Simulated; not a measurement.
Input:

Input:
```yaml
crystal:
  lattice:
    - [0.0, 3.2370759795, 3.2370759795]
    - [3.2370759795, 0.0, 3.2370759795]
    - [3.2370759795, 3.2370759795, 0.0]
  atoms:
    - { symbol: Sn, position: [0.5, 0.5, 0.5] }
    - { symbol: Sn, position: [0.75, 0.75, 0.75] }
kpoints:
  mp_grid: { grid: [11, 11, 11] }
  band_path:
    path:
      - [[0.0, 0.0, 0.0], [0.5, 0.0, 0.5], [0.625, 0.25, 0.625]]  # Γ-X-U
      - [[0.375, 0.375, 0.75], [0.0, 0.0, 0.0], [0.5, 0.5, 0.5], [0.5, 0.25, 0.75], [0.5, 0.0, 0.5]]  # K-Γ-L-W-X
    npoints: 18
basis: { xc_grid: 2 }
hamiltonian:
  xc: lda
  pseudopotentials: { kind: paw }
scf:
  n_extra_bands: 8
  convergence: { dr2_threshold: 0.0000000001 }
  occupations: { method: gaussian, width: 0.1 }
checkpoint: { write: metal.run }
output:
  forces: true
  stress: true
  eigenvalues: true
  cutoff_correction: 700 eV
  dos:
    e_range: [-15.0, 12.0]
    de: 0.05
    nscf_kmesh: { grid: [17, 17, 17] }
    projected: { site_lists: { cell: [Sn] } }
```

Output (shortened):

```
Pseudopotential: Sn, paw, valence charge 14
Functional definition: SPW92
Crystal: 2 atoms, lattice volume = 67.840 Å³
Basis set: ecut = 420 eV, 1363 PW (Γ), exchange–correlation on 64×64×64 points (8 copies of the dense FFT grid, shifted against one another)
Bands: 22, of which v1, the nominal top of the filled ones, is band 14 counted from 1 (13 counted from 0)
Symmetry: 48 space group operations
Space group: Fd-3m (ITA 227), of the structure as read, at distance tolerance 4.1e-5 Å
k-points: 56 of 1331
SCF iter   1: F=—  HF=-11759.034028 eV  |F-HF|=—  |Δ(HF+E_count)|=         —  Δρ=5.95e-3  dr2=1.03e-2  ethr=1.77e-3  ⟨swp⟩=7.1  Hψ=6883  notcnv=0  defer=18
preconditioner: auto → Kerker (q_TF=auto, 2.354 Å⁻¹)
SCF iter   2: F=—  HF=-11759.029429 eV  |F-HF|=—  |Δ(HF+E_count)|=   4.60e-3  Δρ=2.93e-3  dr2=2.57e-3  ethr=3.69e-5  ⟨swp⟩=2.4  Hψ=2423  notcnv=0  defer=23
SCF iter   3: F=—  HF=-11759.028895 eV  |F-HF|=—  |Δ(HF+E_count)|=   5.34e-4  Δρ=3.93e-4  dr2=1.17e-4  ethr=9.17e-6  ⟨swp⟩=2.0  Hψ=1616  notcnv=0  defer=23
SCF iter   4: F=—  HF=-11759.028927 eV  |F-HF|=—  |Δ(HF+E_count)|=   3.17e-5  Δρ=1.76e-4  dr2=3.06e-5  ethr=4.17e-7  ⟨swp⟩=2.0  Hψ=1756  notcnv=0  defer=23
SCF iter   5: F=—  HF=-11759.028929 eV  |F-HF|=—  |Δ(HF+E_count)|=   2.52e-6  Δρ=8.69e-5  dr2=5.34e-6  ethr=1.09e-7  ⟨swp⟩=2.0  Hψ=1841  notcnv=0  defer=23
SCF iter   6: F=—  HF=-11759.028930 eV  |F-HF|=—  |Δ(HF+E_count)|=   5.20e-7  Δρ=2.20e-5  dr2=4.13e-7  ethr=1.91e-8  ⟨swp⟩=2.0  Hψ=1813  notcnv=0  defer=23
SCF iter   7: F=—  HF=-11759.028930 eV  |F-HF|=—  |Δ(HF+E_count)|=   2.68e-7  Δρ=8.71e-6  dr2=4.84e-8  ethr=1.47e-9  ⟨swp⟩=3.0  Hψ=1858  notcnv=0  defer=23
SCF iter   8: F=—  HF=-11759.028930 eV  |F-HF|=—  |Δ(HF+E_count)|=   2.56e-8  Δρ=1.04e-6  dr2=6.24e-10  ethr=1.73e-10  ⟨swp⟩=2.0  Hψ=1839  notcnv=0  defer=23
SCF iter   9: F=-11759.028930 eV  HF=-11759.028930 eV  |F-HF|=7.28e-12  |Δ(HF+E_count)|=  2.76e-10  Δρ=5.08e-8  dr2=1.72e-12  ethr=1.00e-12  ⟨swp⟩=9.4  Hψ=6340  notcnv=0
SCF 1 converged in 9 iterations: F = -11759.028930 eV  dr2 = 1.72e-12
NSCF: frozen V_eff on 110 k-points
NSCF: frozen V_eff on 165 k-points
SCF converged after 9 iterations
Free energy (F): -11759.028930 eV
Harris-Foulkes:  -11759.028930 eV  (|F-HF|=7.28e-12)
Internal energy: -11759.027462 eV  (E = F + TS)
E sigma→0 (E₀):  -11759.028196 eV
Entropy (-TS):   -0.001468 eV (-0.734 meV/atom)
Estimated correction to a cutoff of 700 eV: -0.002339 eV
Fermi energy:    7.552580 eV
--- Per-component energies (eV) ---
  E_band       = -253.770062
  E_kinetic    = 377.356360
  E_local      = -2303.187840  (includes V_loc(G=0)·N_el)
  E_nonlocal   = -55.317178
  E_hartree    = 1319.408575
  E_xc         = -757.280022
  E_vxc        = -196.471645  (∫ρ·V_xc dr)
  E_paw        = -7992.545808  (= ΣΔE_a)
  E_vpaw       = -714.966962  (= ΣTr[D̂ρ^β])
  E_aug_tail   = -0.000001  (compensation charges beyond the density's cutoff)
  E_ewald      = -2348.311345
  E_core_change = 0.849796  (= ΣΔE_core)
  E_smearing   = -0.001468  (= −TS)
  E_closure    =  0.000000  (closes the sum)
  Σ components = -11759.028930   (vs F -11759.028930, Δ=0.00e0)
  [band-id]    e_kinetic+e_local+e_nonlocal+2·e_hartree+e_vxc+e_vpaw+e_augmentation_tail = -253.770117   (vs E_band -253.770062, Δ=-5.47e-5)
--- Forces (eV/Å), atoms counted from 1 ---
  atom   1  Sn     0.00000000     0.00000000     0.00000000
  atom   2  Sn     0.00000000     0.00000000     0.00000000
  max |Σ_I F_I| component: 1.44e-17 eV/Å
--- Stress (GPa, compression-positive) ---
       -0.001165       0.000000       0.000000
        0.000000      -0.001165       0.000000
        0.000000       0.000000      -0.001165
  P = ⅓ Tr σ = -0.0012 GPa (-0.012 kbar)
--- Band table (eV; the first three rows and the last of 56) ---
  k-point 0: bands = ["-14.0320", "-14.0320", "-14.0320", "-13.9694", "-13.9694", "-13.6516", "-13.6516", "-13.6516", "-13.6411", "-13.6411", "-3.1269", "6.7834", "7.6749", "7.6749", "7.6749", "9.7403", "9.7403", "9.7403", "12.4436", "15.6503", "15.6503", "15.8777"]
  k-point 1: bands = ["-14.0386", "-14.0386", "-14.0299", "-13.9603", "-13.9603", "-13.6666", "-13.6666", "-13.6542", "-13.6275", "-13.6275", "-3.0463", "5.8368", "7.5079", "7.5079", "8.0699", "9.9536", "9.9536", "10.0807", "12.8925", "14.9320", "14.9320", "15.5524"]
  k-point 2: bands = ["-14.0505", "-14.0505", "-14.0243", "-13.9420", "-13.9420", "-13.6848", "-13.6848", "-13.6615", "-13.6132", "-13.6132", "-2.8086", "4.4709", "7.1683", "7.1683", "8.0277", "10.3791", "10.3791", "11.0852", "13.7005", "14.4909", "14.4909", "15.3766"]
  k-point 55: bands = ["-14.1058", "-14.0977", "-13.9094", "-13.8640", "-13.8267", "-13.7984", "-13.7873", "-13.7485", "-13.5597", "-13.5518", "-0.2646", "0.3445", "4.3104", "4.8175", "10.2241", "11.2863", "11.8336", "11.8946", "15.8186", "16.7547", "17.7215", "18.4147"]
```

Cost: about 23 core-seconds (a rough figure) on shared cores.

This is a known low-temperature phase of the composition, computed here at zero pressure and temperature. The LDA relaxation kept the symmetry of its start; its stability against distortions is not shown here. Spin–orbit coupling is left out wherever it is not named.

Potentials: the later of the program's two PAW sets.

The program is a plane-wave DFT code.
